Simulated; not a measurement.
One crystal and one scan (frozen-phonon scan) at two levels, PBE (plane waves to 420 eV, PAW, scalar-relativistic) and PBEsol (plane waves to 420 eV, PAW, scalar-relativistic), each from its own relaxed cell and on its own mesh. The cell shown is that of PBE.

Starting cell, YN (rock salt):

```
CELL_PARAMETERS angstrom
      0.00000     2.45292     2.45292
      2.45292     0.00000     2.45292
      2.45292     2.45292     0.00000
ATOMIC_POSITIONS crystal
  Y  0.00000 0.00000 0.00000
  N  0.50000 0.50000 0.50000
```

A phonon eigenvector at Γ is frozen into this cell: atom i moves by Q times the vector below, so Q is the largest atomic displacement, in Å. The cell is held. It is one choice among 3 degenerate patterns.

```json
[
 {"atom": "Y1", "x": "0.000", "y": "0.000", "z": "-0.158"},
 {"atom": "N2", "x": "0.000", "y": "0.000", "z": "1.000"}
]
```

The relaxation of YN began in P3_121 and ended in this group. YN is run without spin polarisation. YN was relaxed with its symmetry unable to fall. Percentages come from the unrounded values. Both scans cover Q from -0.280 to 0.280 Å.

Results of PBE:

* **Lattice constant a (Å)**: 4.906
* **Energy at Q = 0.280 Å (meV/cell)**: 200.1
* **Space group of the distorted cell**: I4mm (No. 107), lowered from Fm-3m
* **Symmetry of the curve**: even: the same for both signs
* **Shape of the curve**: a single well with its minimum at or next to zero displacement

Q: Estimate the PBEsol values.

A: 
```tsv
quantity	PBEsol	PBE − PBEsol
Lattice constant a (Å)	4.856	+0.050 (+1.0 %)
Energy at Q = 0.280 Å (meV/cell)	229.6	-29.5 (-13 %)
```

PBE gives the higher value for: lattice constant a. PBE gives the lower value for: energy at Q = 0.280 Å. Both give the same space group of the distorted cell: I4mm (No. 107), lowered from Fm-3m. Neither level is exact: the differences show how much the result hangs on the functional.

(For displaced atoms, the force is minus the slope of the energy, and its curvature is a force constant, which sets phonon frequencies.)
